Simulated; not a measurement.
Crystals of one structure type (rock salt) and one family of elements, relaxed and computed with an electronic-structure code at the PBEsol level (PAW).

```
crystal  V (Å³/atom)  K_Hill (GPa)
-------  -----------  ------------
CaO            13.54           116
SrO            16.80          93.8
BaO            20.68          77.8
CaSe           25.26          52.1
MgTe           25.75             ?
BaS            31.73          46.5
BaTe           41.81          32.1
```

Question: Fit a straight line to ln K against ln V and predict the withheld value.

Answer: Least squares on the 6 shown rows: ln K = -1.15 × ln V + (7.770), with a scatter of 5 %. For MgTe this gives 56.5. The run itself gave 49.9, below the line by more than the scatter. CaSe, at nearly the same volume, also lies well below the line, so the miss isn't peculiar to MgTe.

Standing as an ambient phase not checked: MgTe, rock salt. All cells were relaxed under the symmetry of their starts (and spin orders); stability against distortions was not tested throughout. Scalar-relativistic: spin–orbit coupling is off unless named, which matters more the heavier the elements.

Potentials: the later of the program's two PAW sets.
